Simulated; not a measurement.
CuCl:
```cif
data_ClCu
_chemical_formula_sum 'Cu1 Cl1'
_space_group_name_H-M_alt 'P 1'
_space_group_IT_number 1
_cell_length_a 3.78830
_cell_length_b 3.78830
_cell_length_c 3.78830
_cell_angle_alpha 60.000
_cell_angle_beta 60.000
_cell_angle_gamma 60.000
loop_
_space_group_symop_operation_xyz
  'x, y, z'
loop_
_atom_site_label
_atom_site_type_symbol
_atom_site_fract_x
_atom_site_fract_y
_atom_site_fract_z
_atom_site_occupancy
Cu1 Cu 0.00000 0.00000 0.00000 1
Cl1 Cl 0.75000 0.75000 0.75000 1
```

This is the r²SCAN-relaxed structure.

Question: All from r²SCAN (plane waves, PAW), unless another level is named. Predict the formation energy from the elements (no fitted shifts).

Answer: -0.50 eV/atom.

Question: What about the hole effective mass, band 2 of 3 at the edge?

Answer: 1.5 along [100], 1.5 along [110], 3.0 along [111] (mₑ).

Question: Predict the band gap.

Answer: 0.97 eV (direct).

Question: Predict the HSE06 gap on the r²SCAN cell.

Answer: 2.41 eV.

Question: Next, the weight of the valence-edge state by species (Voronoi cells)?

Answer: Cu 77 %, Cl 23 %.

Space group F-43m (zinc blende). Symmetry was held in the r²SCAN relaxation; phonons on a q-mesh show no instability. The run is not spin-polarised. The references are the lowest solids computed at this level, not always the standard phases (solids in place of the gases).

Potentials: the later of the program's two PAW sets.
